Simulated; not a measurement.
Input, command and steps of a relaxation.

```yaml
crystal:
  lattice:
    - [4.4386320735, -3.3811048047, 0.0098130563]
    - [4.4386320735, 3.3811048047, 0.0098130563]
    - [-3.7366904572, 0.0, 4.3730866567]
  atoms:
    - { symbol: Tl, position: [0.4999932461, 0.8301424752, 0.1650611416] }
    - { symbol: Tl, position: [0.8301424752, 0.4999932461, 0.6650611416] }
    - { symbol: Tl, position: [0.1698575248, 0.5000067539, 0.3349388584] }
    - { symbol: Tl, position: [0.5000067539, 0.1698575248, 0.8349388584] }
    - { symbol: Pd, position: [2.33647e-05, 0.9999766353, 0.25] }
    - { symbol: Pd, position: [0.9999766353, 2.33647e-05, 0.75] }
basis:
  ecutwfc: 420
kpoints:
  mp_grid: { grid: [8, 8, 8] }
hamiltonian:
  xc: pbe
scf:
  occupations: { method: gaussian, width: 0.1 }
output:
  forces: true
  stress: true
  eigenvalues: true
relax:
  adjacent_minimum: "off"
  f_tol: 0.01
  max_steps: 30
  cell: { stress_tol: 0.1, fix: [volume] }
```

```bash
dft run input.yaml --threads 1 --pin off --max-ram 2560MiB --backend cpu --events-out ev --progress --plain --runs-dir out
```

All numbers below come from DFT PBE, scalar-relativistic, plane waves, PAW.

The volume is held at 0.94 times that of the relaxed cell.

Of 4 frames 3 are shown, positions in Å and forces in eV/Å; the SCF threshold varies from step to step. Steps run on the plane waves of an earlier cell, with a Pulay correction in the pressure. The basis is chosen afresh for the last frame, the zero of the energies, and at times for earlier ones too; energy and pressure step there, also at an unchanged geometry.

```xyz
6
Lattice="4.4386 -3.3811 0.0098 4.4386 3.3811 0.0098 -3.7367 0.0000 4.3731" Properties=species:S:1:pos:R:3:forces:R:3 pbc="T T T" step=1 free_energy_over_end_meV_per_atom=0.21 pressure_GPa=4.31
Tl    5.2872    1.1163    0.7349   -0.0299   -0.0393   -0.0256
Tl    3.4189   -1.1163    2.9214   -0.0299    0.0393   -0.0256
Tl    1.7217    1.1163    1.4713    0.0299   -0.0393    0.0256
Tl   -0.1466   -1.1163    3.6578    0.0299    0.0393    0.0256
Pd    3.5045    3.3809    1.1031    0.0000    0.0004    0.0000
Pd    1.6361   -3.3809    3.2896    0.0000   -0.0004    0.0000
6
Lattice="4.4385 -3.3818 0.0112 4.4385 3.3818 0.0112 -3.7351 0.0000 4.3712" Properties=species:S:1:pos:R:3:forces:R:3 pbc="T T T" step=2 free_energy_over_end_meV_per_atom=0.12 pressure_GPa=4.15
Tl    5.2767    1.1026    0.7275    0.0227    0.0298    0.0194
Tl    3.4091   -1.1026    2.9131    0.0227   -0.0298    0.0194
Tl    1.7327    1.1026    1.4806   -0.0227    0.0298   -0.0194
Tl   -0.1349   -1.1026    3.6662   -0.0227   -0.0298   -0.0194
Pd    3.5047    3.3817    1.1040    0.0000    0.0002    0.0000
Pd    1.6371   -3.3817    3.2896    0.0000   -0.0002    0.0000
6
Lattice="4.4384 -3.3821 0.0119 4.4384 3.3821 0.0119 -3.7344 0.0000 4.3704" Properties=species:S:1:pos:R:3:forces:R:3 pbc="T T T" step=4 free_energy_over_end_meV_per_atom=0.00 pressure_GPa=4.21
Tl    5.2812    1.1086    0.7320   -0.0006   -0.0007   -0.0005
Tl    3.4139   -1.1086    2.9172   -0.0006    0.0007   -0.0005
Tl    1.7283    1.1086    1.4769    0.0006   -0.0007    0.0005
Tl   -0.1389   -1.1086    3.6621    0.0006    0.0007    0.0005
Pd    3.5047    3.3820    1.1044    0.0000    0.0001    0.0000
Pd    1.6375   -3.3820    3.2896    0.0000   -0.0001    0.0000
```

It took 3.8 min on 1 thread of Arm Neoverse V1, with other jobs on the host, peak memory 0.9 GiB.

Spin–orbit coupling is left out, which can shift energies with elements as heavy as these.